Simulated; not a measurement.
Property card for two-dimensional Fe$_{3}$SiTe$_{2}$

Fe3SiTe2:
```
CELL_PARAMETERS angstrom
      3.96815     0.00000     0.00000
     -1.98408     3.43652     0.00000
      0.00000     0.00000    37.00000
ATOMIC_POSITIONS crystal
  Fe 0.00000 0.00000 0.53280
  Fe 0.00000 0.00000 0.46720
  Fe 0.33333 0.66667 0.50000
  Si 0.66667 0.33333 0.50000
  Te 0.33333 0.66667 0.56959
  Te 0.33333 0.66667 0.43041
```
The run is spin-polarised; directions of the spins, atom by atom: ↑ ↑ ↑ 0 0 0.
The layer is periodic in x and y and isolated along z.

Method: the unnamed program at the PBE level (PAW). Lattice and atoms are relaxed at this level; other levels are named.

Structure:

- In-plane lattice = a = 3.968 Å
- Distance between the outermost nuclei = 5.15 Å

Electronic structure:

Electronic character: metallic
Work function: 4.00 eV

Magnetism:

* **Magnetic order**: ferromagnetic
* **Net moment**: 0.99 μB per atom

Space group P-6m2 (Fe3GeTe2-type). The layer was typed in or built on a layer type; whether it exists free-standing was not checked. Symmetry was held in the PBE relaxation; whether a distortion lowers the energy is not shown. Spin order of the final state: ferromagnetic, the only order run, not a proven ground state. No Hubbard U is applied. Spin–orbit coupling is left out wherever it is not named.

Potentials: the later of the program's two PAW sets.
